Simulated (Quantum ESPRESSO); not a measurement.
Field gradients of LiCNO from the PAW reconstruction of the field gradient on a scalar-relativistic PBE ground state (a modified build of Quantum ESPRESSO, JTH datasets). The input of pw.x:

```
&CONTROL
  calculation = 'scf'
  prefix = 'x'
  pseudo_dir = './pseudo'
  outdir = './out'
  tprnfor = .true.
/
&SYSTEM
  ibrav = 0
  nat = 4
  ntyp = 4
  ecutwfc = 50
  ecutrho = 200
  occupations = 'fixed'
  nbnd = 13
/
&ELECTRONS
  conv_thr = 1e-11
/
ATOMIC_SPECIES
Li 6.940 Li.GGA_PBE-JTH.UPF
C 12.011 C.GGA_PBE-JTH.UPF
N 14.007 N.GGA_PBE-JTH.UPF
O 15.999 O.GGA_PBE-JTH.UPF
CELL_PARAMETERS angstrom
    1.660429854705     0.958649623585     4.666811940000
   -1.660429854705     0.958649623585     4.666811940000
    0.000000000000    -1.917299247169     4.666811940000
ATOMIC_POSITIONS crystal
Li     0.006768598300     0.006768598300     0.006768598300
C      0.497099898500     0.497099898500     0.497099898500
N      0.412055037800     0.412055037800     0.412055037800
O      0.584085465400     0.584085465400     0.584085465400
K_POINTS automatic
8 8 8 0 0 0
```
The cell was made here from a computed Materials Project entry: strained by -2 % along the unique axis and by +1 % across it, atoms relaxed (PBE without dispersion, pw.x of Quantum ESPRESSO, symmetry kept). The parent is LiCNO in R3m; whether this form has been observed was not checked. Stability against distortions was not tested.

Vzz is the sum of three terms, each taken along its main axis: the smooth valence density, the ions (nucleus and frozen core) with the augmentation charges of all other spheres, and the all-electron minus smooth density in the atom's own sphere. The split hangs on the datasets.  Cores are frozen. Against all-electron runs on small test molecules, this scheme's |Vzz| missed by +9 % on C, under 1 % on N, −2 to +6 % on O.

| site | smooth valence density | ions and other spheres | own sphere | Vzz (a.u.) |
|---|---|---|---|---|
| C (atom 2) | -1.863 | 1.669 | … | … |
| N (atom 3) | -0.717 | 0.720 | … | … |
| O (atom 4) | -0.376 | 0.675 | … | … |

Question: Complete the blanks.

Answer: 
- C (atom 2), own sphere: -0.279
- C (atom 2), Vzz (a.u.): -0.473
- N (atom 3), own sphere: -0.131
- N (atom 3), Vzz (a.u.): -0.128
- O (atom 4), own sphere: 0.802
- O (atom 4), Vzz (a.u.): 1.101
